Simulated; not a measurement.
CmSe2: single point, HSE06-type hybrid with an exact-exchange fraction of 0.3, antiparallel start (computed with an electronic-structure code, plane waves, PAW)

```yaml
crystal:
  lattice:
    - [4.09619, 0.00000, 0.00000]
    - [0.00000, 4.09619, 0.00000]
    - [0.00000, 0.00000, 8.36820]
  atoms:
    - { symbol: Cm, position: [0.50000, 0.00000, 0.27421] }
    - { symbol: Cm, position: [0.00000, 0.50000, 0.72579] }
    - { symbol: Se, position: [0.50000, 0.00000, 0.63176] }
    - { symbol: Se, position: [0.00000, 0.50000, 0.36824] }
    - { symbol: Se, position: [0.00000, 0.00000, 0.00000] }
    - { symbol: Se, position: [0.50000, 0.50000, 0.00000] }
```

Run with:

```bash
dft run input.yaml --threads 8 --pin off --max-ram 12288MiB --backend cpu --events-out ev --progress --plain --runs-dir out
```

input.yaml:

```yaml
crystal:
  lattice:
    - [4.096193517, 0.0, 0.0]
    - [0.0, 4.096193517, 0.0]
    - [0.0, 0.0, 8.3682020691]
  atoms:
    - { symbol: Cm, position: [0.5, 0.0, 0.2742136391], spin: 7.51 }
    - { symbol: Cm, position: [0.0, 0.5, 0.7257863608], spin: -7.51 }
    - { symbol: Se, position: [0.5, 0.0, 0.6317568009] }
    - { symbol: Se, position: [0.0, 0.5, 0.3682431966] }
    - { symbol: Se, position: [0.0, 0.0, 1.3e-09] }
    - { symbol: Se, position: [0.5, 0.5, 1.3e-09] }
basis:
  ecutwfc: 420
  ecutrho_ratio: 4
kpoints:
  mp_grid: { grid: [4, 4, 2] }
hamiltonian:
  xc: { preset: hse06, exx: { coeff: 0.3, omega: 0.20787 } }
scf:
  occupations: { method: gaussian, width: 0.05 }
  n_extra_bands: 29
output:
  forces: true
  stress: true
  eigenvalues: true
  populations: true
  hubbard: { sites: [{ species: Cm, l: f }] }
  dos: { projected: true, de: 0.02 }
magnetization:
  spin_polarized: true
checkpoint:
  read: start.run
  write: ck
  compress: false
  write_wavefunctions: false
  write_every: 100000
```

start.run holds the converged state of an earlier run of the same cell (PBE +U (Cm: 4.0 eV), antiparallel start, 4×4×2 mesh).

Output (shortened):

```
Warning: checkpoint.read: hamiltonian.xc differs: saved pbe, current {"exchange":"pbe","correlation":"pbe","exx":{"coeff":0.3,"omega":0.20787}}; the SCF iterates under this deck's functional from the saved state
Cm: projections on atomic orbitals take those of the free atom [Xe 4f14 5d10] 5f7 6s2 6p6 6d1 7s2, of charge +0.00 (hamiltonian.pseudopotentials.projection_atoms); the dataset's partial waves leave at most 1.5e-4 of an orbital's norm unspanned inside its sphere
scf.n_extra_bands = 29 over 50 filled bands (N_el = 100.0): the run solves 79 bands
Engine: dft, aarch64-unknown-linux-gnu
Crystal: 6 atoms, lattice volume = 140.408 Å³
Basis set: ecut = 420 eV, 2731 PW (Γ), exchange–correlation on 60×60×120 points (8 copies of the dense FFT grid, shifted against one another)
Symmetry: 8 space group operations
[…]
Fermi energy:    13.148168 eV
--- Forces (eV/Å), atoms counted from 1 ---
  atom   1  Cm    -0.00000000     0.00000000     0.02999092
  atom   2  Cm     0.00000000     0.00000000    -0.02998217
  atom   3  Se    -0.00000000     0.00000000    -0.00138481
  atom   4  Se     0.00000000     0.00000000     0.00136987
  atom   5  Se    -0.00000000     0.00000000     0.00001263
  atom   6  Se     0.00000000     0.00000000     0.00001263
--- Stress (GPa, compression-positive) ---
        0.679533       0.000000       0.000000
        0.000000       0.679533       0.000000
        0.000000       0.000000       2.251760
  P = ⅓ Tr σ = 1.2036 GPa (12.036 kbar)
--- Löwdin populations: 6 sites ---
  site symbol       q [e]    m [muB]
     0     Cm     17.5673     7.0832
     1     Cm     17.5673    -7.0832
     2     Se     16.3106     0.0366
     3     Se     16.3106    -0.0366
     4     Se     16.0326     0.0000
     5     Se     16.0326     0.0000
  spilling = 0.001791 (of n_electrons = 100.000000)
--- Occupation matrices: 2 shells (Löwdin-built; ε = 2.00e-2, provisional) ---
  Cm0 f_5F: site group C4v (4mm)
  Cm0 f_5F up     Tr n = 6.9880  λ = 0.998 0.998 0.998 0.998 0.999 0.999 0.999  [7× z3 0.14 E(0.57)]
  Cm0 f_5F dn     Tr n = 0.1108  λ = 0.008 0.008 0.013 0.014 0.021 0.023 0.023  [7× z3 0.14 E(0.57)]
  Cm1 f_5F: site group C4v (4mm)
  Cm1 f_5F up     Tr n = 0.1108  λ = 0.008 0.008 0.013 0.014 0.021 0.023 0.023  [7× z3 0.14 E(0.57)]
  Cm1 f_5F dn     Tr n = 6.9880  λ = 0.998 0.998 0.998 0.998 0.999 0.999 0.999  [7× z3 0.14 E(0.57)]
  Tr n, λ and their labels are of the run-group-symmetrised matrices; stabiliser: 16 of 32 elements of G0×{1,Θ} (closed), max defect 1.8e-7 at τ = 4.2e-3
```

In short: gap on the mesh zero (metallic on this mesh); pressure 1.2 GPa; largest spin moment of an atom 6.85 μB, counted in the atom's sphere (Löwdin populations divide the density otherwise).

Time: 75 s on 8 threads of Arm Neoverse V1, with other jobs on the host, peak memory 2.5 GiB, from a saved state.

Caveats: a lower electronic state may exist; exact exchange suits metals badly: it inflates moments and thins the states at the Fermi level; filled bands differ between k-points; not tested for a lower state; one pattern of opposed moments was run, and the real order may differ; spin–orbit coupling is left out; state of the open shells carried from another run; stress loosely converged; the cell was built from a structure type's sites at the measured volume; the mesh of this hybrid run is coarse for a metal; the saved state is not the lowest.
